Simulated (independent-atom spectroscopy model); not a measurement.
**YNi: ion backscattering**

Material: YNi, density 6.023 g/cm³ (from a cell in the Crystallography Open Database). Calculated for a thin film: kinematic factor at the mean atomic weight, Rutherford cross section in the laboratory frame with L'Ecuyer screening, area = atoms × cross section. Energy loss, isotope splitting and nuclear resonances are left out, resolution is ideal, and atoms about as light as the ion give no peak.

Input settings:

```yaml
task: "rbs"
elements: ["Y", "Ni"]
counts: [1, 1]
density: 6.023   # g/cm^3
ion: "Li"
ion_energy: 3.0   # MeV
scattering_angle: 150   # deg
```

Conditions: 3 MeV ⁷Li ions, scattering angle 150°.

```csv
energy (keV),assignment,relative intensity,kinematic factor,cross section (b/sr)
1916,Ni,50.9,0.6387,1.13
2233,Y,100.0,0.7444,2.22
```
